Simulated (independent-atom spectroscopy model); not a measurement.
## Microprobe k-ratios of BN

Material: BN, density 2.1 g/cm³ (nominal value). k-ratios are calculated against notional pure-element standards by Monte Carlo with 8000 tracks; absorption is included, secondary fluorescence is not, and H to Be give no line. Absorption of lines under 1 keV comes from tables that are poor there, so their k-ratios are uncertain by tens of per cent; lines near an edge of the matrix are ill-defined too.

Beam 10 keV at normal incidence, take-off angle 52.5°.

| line | mass share (%) | k-ratio | k / mass fraction | escaping fraction | mean depth (nm) |
| --- | --- | --- | --- | --- | --- |
| B Kα | 43.6 | 0.291 | 0.67 | 0.38 | 550 |
| N Kα | 56.4 | 0.281 | 0.50 | 0.40 | 530 |

Run: 0.32 s of CPU time on 1 thread of Intel(R) Xeon(R) Processor @ 2.60GHz (shared host), peak memory 0.87 GiB. The time includes the standards where they had not yet been cached.
